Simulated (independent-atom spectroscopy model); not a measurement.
**X-ray reflectivity of Ta / Sc / MgO / Si**

Simulated: specular X-ray reflectivity by Parratt recursion with Névot-Croce roughness and Henke factors; no beam divergence or background; θ is the grazing angle of incidence, not 2θ. Photon energy 8047.8 eV; layers from the top.

| layer | density (g/cm³) | thickness (nm) | roughness of its top (nm) |
| --- | --- | --- | --- |
| Ta | 15.28 | 3.3 | 0.99 |
| Sc | 2.69 | 26.3 | 0.56 |
| MgO | 3.08 | 3.67 | 0.32 |
| Si | 2.33 | substrate | 0.67 |

(θ (°), log₁₀ R): (0.080, -0.02), (0.110, -0.02), (0.140, -0.03), (0.170, -0.04), (0.200, -0.05), (0.230, -0.09), (0.260, -0.19), (0.290, -0.24), (0.320, -0.33), (0.350, -0.41), (0.380, -0.44), (0.410, -0.53), (0.440, -0.64), (0.470, -0.70), (0.500, -0.74), (0.530, -0.83), (0.560, -0.96), (0.590, -1.05), (0.620, -1.08), (0.650, -1.16), (0.680, -1.29), (0.710, -1.42), (0.740, -1.48), (0.770, -1.53), (0.800, -1.65), (0.830, -1.81), (0.860, -1.92), (0.890, -1.98), (0.920, -2.06), (0.950, -2.21), (0.980, -2.38), (1.010, -2.50), (1.040, -2.58), (1.070, -2.69), (1.100, -2.86), (1.130, -3.04), (1.160, -3.19), (1.190, -3.30), (1.220, -3.43), (1.250, -3.58), (1.280, -3.72), (1.310, -3.86), (1.340, -4.00), (1.370, -4.11), (1.400, -4.14), (1.430, -4.10), (1.460, -4.09), (1.490, -4.16), (1.520, -4.29), (1.550, -4.32)

The reflectivity stays below one half from 0.32° on. Away from its ends the grid shows 1 minimum deeper than 0.02 in log₁₀ R, and log₁₀ R is -4.3 at 1.55°.
